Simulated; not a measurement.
A starting guess for SiGeC2:

```yaml
crystal:
  lattice:
    - [3.29800, 0.00000, 0.00000]
    - [0.00000, 3.29800, 0.00000]
    - [0.00000, 0.00000, 4.64510]
  atoms:
    - { symbol: Ge, position: [0.50000, 0.50000, 0.50000] }
    - { symbol: Si, position: [0.00000, 0.00000, 0.00000] }
    - { symbol: C, position: [0.50000, 0.00000, 0.73826] }
    - { symbol: C, position: [0.00000, 0.50000, 0.26174] }
```

Q: What pressure and largest force component does PBE (plane waves, PAW) find here?

A: -15.1 GPa and 2.45 eV/Å.

Q: Cell and atoms are relaxed under the start's symmetry. What changes?

A: The volume shrinks by 10.3 % and the energy changes by -150 meV/atom; space group P-4m2. Structure at the end of this first relaxation, on a coarse k-mesh:
```yaml
crystal:
  lattice:
    - [3.17811, 0.00000, 0.00000]
    - [0.00000, 3.17811, 0.00000]
    - [0.00000, 0.00000, 4.48630]
  atoms:
    - { symbol: Ge, position: [0.50000, 0.50000, 0.50000] }
    - { symbol: Si, position: [0.00000, 0.00000, 0.00000] }
    - { symbol: C, position: [0.50000, 0.00000, 0.76449] }
    - { symbol: C, position: [0.00000, 0.50000, 0.23551] }
```

The start of the workflow was typed in or built on a structure type; neither database checked (COD, Materials Project) lists it. Its standing as an ambient phase is unchecked. The cell was relaxed with PBE under the symmetry of its start; whether a distortion lowers the energy is not shown.

Potentials: the later of the program's two PAW sets.
